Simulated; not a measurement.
TeMo (CsCl type, Pm-3m), the unnamed program at the PBE level (PAW), all energies at zero smearing, with the estimated change up to a 700 eV cutoff added, with one set of potentials and settings (totals compare only within such a set). Cell of 2 atoms (1 Mo, 1 Te): -11935.412 eV.

```json
[
 {"element": "Mo", "reference phase": "Im-3m, 1 atoms in the cell", "E (eV/atom)": "-4956.0557"},
 {"element": "Te", "reference phase": "P3_221, 3 atoms in the cell", "E (eV/atom)": "-6980.0553"}
]
```

Formation energy per atom, worked out: (-11935.412 − 1×(-4956.0557) − 1×(-6980.0553))/2 = 0.349 eV/atom (34 kJ per mol of atoms), at 0 K, without zero-point energy or fitted corrections.

The start of the workflow was typed in or built on a structure type; neither database checked (COD, Materials Project) lists it. Its standing as an ambient phase is unchecked. The PBE relaxation kept the symmetry of its start; whether a distortion lowers the energy is not shown. The run is not spin-polarised. Its formation energy is positive at this level, so the cell may be metastable or incomplete. The references are the lowest solids computed at this level, not always the standard phases. Scalar-relativistic: spin–orbit coupling is off unless named, which matters more the heavier the elements.

Potentials: the earlier of the program's two PAW sets.
